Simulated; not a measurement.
# Relaxing Lu₃Th

Method: LDA, scalar-relativistic; no spin polarisation; PAW, 420 eV, 10×10×10 k-mesh, Gaussian smearing of 0.05 eV. The datasets are the program's generated set soft_2.

The chain of runs began from a structure of the Materials Project database, expanded in volume; all values here are this work's own. Such entries can be computed or ordered models and not known phases.

The first cell:

```xyz
4
Lattice="-2.5682 2.5682 4.9594 2.5682 -2.5682 4.9594 2.5682 2.5682 -4.9594" Properties=species:S:1:pos:R:3 pbc="T T T"
Lu    0.0000    2.5682    2.4797
Lu    2.5682    0.0000    2.4797
Lu    0.0000    0.0000    4.9594
Th    0.0000    0.0000    0.0000
```

The runs in order:

```tsv
run	level	k-mesh	kind	V (Å³/atom)	P (GPa)	E − E(final) (meV/atom)	gap on the mesh (eV)
1	LDA	6×6×6	fixed cell	32.71	-7.7	–	metal
2	LDA	6×6×6	shape and atoms relaxed, volume fixed	32.71	-7.7	–	metal
3	LDA	6×6×6	shape and atoms relaxed, volume fixed	31.07	-6.1	–	metal
4	LDA	6×6×6	shape and atoms relaxed, volume fixed	29.52	-4.2	–	metal
5	LDA	6×6×6	shape and atoms relaxed, volume fixed	28.62	-2.9	–	metal
6	LDA	10×10×10	shape and atoms relaxed, volume fixed	28.62	-2.8	0.0	metal
```

At this volume the pressure is -2.8 GPa, so the search was stopped short, and this level's equilibrium lies at a smaller volume.

The final structure (symmetry read at 0.01 Å). Symmetry: I4/mmm, No. 139, tetragonal system. Conventional cell: a = 4.913 Å, b = 4.913 Å, c = 9.487 Å, α = 90.00°, β = 90.00°, γ = 90.00°. Around Lu (site symmetry -4m2) lie 4 Th at 3.41 Å and 8 Lu at 3.41 to 3.47 Å. Around Lu (site symmetry 4/mmm) lie 8 Lu at 3.41 Å and 4 Th at 3.47 Å. Th (site symmetry 4/mmm) is surrounded by 12 Lu at 3.41 to 3.47 Å. (Shells end 15 % past the nearest neighbour.)

```
atom  site  symmetry       x       y       z
  Lu    4d      -4m2  0.0000  0.5000  0.2500
  Lu    2b     4/mmm  0.5000  0.5000  0.0000
  Th    2a     4/mmm  0.0000  0.0000  0.0000
```

- At the final geometry the gap, band path included, is zero (metallic).
- The runs in the table took roughly 9 core-minutes.

**Why it comes out so.**

The calculation's cell holds 87 valence electrons, an odd number. Without magnetic order each band takes two, so one stays part-filled and the crystal must be a metal. (Only strong correlation, outside this picture, could make a Mott insulator of it.)

No spin–orbit coupling, a notable omission for heavy elements.
